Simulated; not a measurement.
Values for one crystal, relaxed and computed with an electronic-structure code at the HSE06 level (PAW); other levels are named.

| Quantity | Value |
|---|---|
| Volume per atom | 11.79 Å³ |
| Band gap | 5.17 eV (direct) |
| Conduction-band minimum | at Γ |
| Valence-band maximum | at Γ |

### Question
Which compound is it?
A. SiGe, wurtzite
B. BiB, wurtzite
C. MgO, wurtzite
D. YN, P6_3/mmc (Y on 2c, N on 2d)

### Answer
C, MgO, wurtzite

Space group P6_3mc (wurtzite). A made-up cell: these elements were put on the sites of a structure type; the Crystallography Open Database copy checked does not list it. It is not the phase usual at ambient conditions (space group No. 225). Symmetry was held in the HSE06 relaxation; whether a distortion lowers the energy is not shown. The hybrid was solved on a coarse mesh, the path and, where they were found, the r²SCAN edge points; its band edges are the extreme levels among these.

Potentials: the later of the program's two PAW sets.
